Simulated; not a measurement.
The relaxed structure here is a generated cell of Ti2C: the first start was made by a random draw of sites in a space group, and the end was not matched to a known phase here, so it may be hypothetical.

A relaxed structure of Ti2C. Space group P6₃/mmc (No. 194). Method: PBE (plane waves to 420 eV, PAW, scalar-relativistic).

```cif
data_C2Ti4
_chemical_formula_sum 'C2 Ti4'
_space_group_name_H-M_alt 'P63/mmc'
_space_group_IT_number 194
_space_group_name_Hall '-P 6c 2c'
_cell_length_a 3.50442
_cell_length_b 3.50442
_cell_length_c 8.60137
_cell_angle_alpha 90.000
_cell_angle_beta 90.000
_cell_angle_gamma 120.000
loop_
_atom_site_label
_atom_site_type_symbol
_atom_site_symmetry_multiplicity
_atom_site_Wyckoff_symbol
_atom_site_fract_x
_atom_site_fract_y
_atom_site_fract_z
_atom_site_occupancy
C1 C 2 b 0.00000 0.00000 0.25000 1
Ti1 Ti 2 a 0.00000 0.00000 0.00000 1
Ti2 Ti 2 d 0.66667 0.33333 0.25000 1
```

| Property | Result |
|---|---|
| Volume per atom | 15.25 Å³ |
| Density | 3.91 g/cm³ |
| Band gap | no gap (metallic) |
| Density of states at the Fermi level | about 1.9 states/eV/atom (0.05 eV Fermi–Dirac broadening, 15×15×6 k-mesh) |
| Shortest distances | C–Ti 2.02 Å; Ti–Ti 2.95 Å; C–C 3.50 Å |
| k-mesh | 15×15×6 |

Band energies at high-symmetry points (eV from the Fermi level; labels of this space group; no spin-orbit coupling), from −5 eV up to 1.1 eV:

```
point                                                                         energies
-----  -------------------------------------------------------------------------------
Γ           -4.51 -3.31 -3.31 -3.19 -2.92 -2.92 -1.66 -1.57 -0.02 -0.02 0.88 0.88 1.08
M          -4.15 -3.91 -3.57 -2.23 -1.83 -1.45 -1.12 -0.65 -0.19 -0.11 -0.03 0.57 1.08
K      -4.02 -2.84 -2.84 -2.45 -2.45 -2.06 -0.91 -0.91 -0.54 -0.54 0.19 0.19 0.82 0.82
A                  -3.66 -3.66 -3.13 -3.13 -3.13 -3.13 -1.97 -1.97 0.33 0.33 0.33 0.33
L        -3.78 -3.78 -3.20 -3.20 -1.56 -1.56 -1.07 -1.07 0.05 0.05 0.55 0.55 0.62 0.62
H              -3.07 -3.07 -2.73 -2.73 -2.58 -2.58 -1.02 -1.02 -0.24 -0.24 -0.12 -0.12
```

No spin polarisation in the result. A magnetic state may lie lower.

The run could not lose the symmetry of its start: the end is stationary, and may be a saddle point rather than a minimum.

All atoms sit on sites fixed by symmetry, so only the cell could relax.
